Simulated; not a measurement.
WGe2N4:
```yaml
crystal:
  lattice:
    - [3.02239, 0.00000, 0.00000]
    - [-1.51120, 2.61747, 0.00000]
    - [0.00000, 0.00000, 41.00000]
  atoms:
    - { symbol: N, position: [0.33333, 0.66667, 0.40954] }
    - { symbol: Ge, position: [0.66667, 0.33333, 0.42453] }
    - { symbol: N, position: [0.66667, 0.33333, 0.47031] }
    - { symbol: W, position: [0.00000, 0.00000, 0.50000] }
    - { symbol: N, position: [0.66667, 0.33333, 0.52969] }
    - { symbol: Ge, position: [0.66667, 0.33333, 0.57547] }
    - { symbol: N, position: [0.33333, 0.66667, 0.59046] }
```
Free-standing layer in the xy plane with vacuum along z and no interaction between images.

Relaxed with PBE. Special points in fractions of this cell's reciprocal vectors: Γ (0.000, 0.000, 0.000); M (0.500, 0.000, 0.000); K (0.333, 0.333, 0.000).

Question: List the band energies nearest the valence-band maximum at these points for the unnamed program at the PBE with spin–orbit coupling level (PAW).

Answer: In eV from the valence-band maximum; about four levels below and three above (degenerate sets whole), none deeper than 8.9 eV; points with the same levels are listed once.

```tsv
k	below	above
Γ	-2.17 -2.17 -0.06 -0.06	1.79 1.79 1.81 1.81
M	-2.22 -2.22 -1.19 -1.19	2.20 2.20 2.67 2.67
K	-2.62 -2.59 -0.81 -0.36	1.24 1.25 3.32
```

Space group P-6m2 (MA2Z4 (prismatic core, outer Z over the empty site)-type). The layer was typed in or built on a layer type; whether it exists free-standing was not checked. The PBE relaxation kept the symmetry of its start; its stability against distortions is not shown here. No spin polarisation was allowed.

Potentials: the later of the program's two PAW sets.
